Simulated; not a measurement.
Property card for two-dimensional V2OSTe

V₂OSTe:
```
CELL_PARAMETERS angstrom
      3.88863     0.00000     0.00000
      0.00000     3.88863     0.00000
      0.00000     0.00000    33.00000
ATOMIC_POSITIONS crystal
  O  0.00000 0.00000 0.51446
  V  0.00000 0.50000 0.50726
  V  0.50000 0.00000 0.50726
  Te 0.50000 0.50000 0.44723
  S  0.50000 0.50000 0.55277
```
The run is spin-polarised; directions of the spins, atom by atom: 0 ↑ ↓ 0 0.
Free-standing layer in the xy plane with vacuum along z and no interaction between images.

Method: plane-wave PAW PBE. Lattice and atoms are relaxed at this level; other levels are named.

Structure:

```json
{
 "In-plane lattice": "a = 3.889 Å",
 "distance_between_the_outermost_nuclei": "3.48 Å"
}
```

Electronic structure:

```json
{
 "electronic_character": "metallic",
 "work_function": "5.51 from the upper, 4.54 eV from the lower vacuum level",
 "step_of_the_vacuum_level_across_the_layer": "0.98 eV"
}
```

Magnetism:

```json
{
 "magnetic_order": "antiferromagnetic",
 "net_moment": "0.00 μB per atom"
}
```

Space group P4mm (V2Se2O-type). The layer was typed in or built on a layer type; whether it exists free-standing was not checked. Symmetry was held in the PBE relaxation, as lowered by the spin order; whether a distortion lowers the energy is not shown. The final state is antiferromagnetic, chosen from 3 collinear starts compared on coarse meshes (ties went to the first, and starts can fall back to one state), not a proven ground state. No Hubbard U is applied. The compound may be a true metal, but semilocal functionals without U, or a wrong spin order, can also close a gap. Scalar-relativistic: spin–orbit coupling is off unless named, which matters more the heavier the elements.

Potentials: the later of the program's two PAW sets.
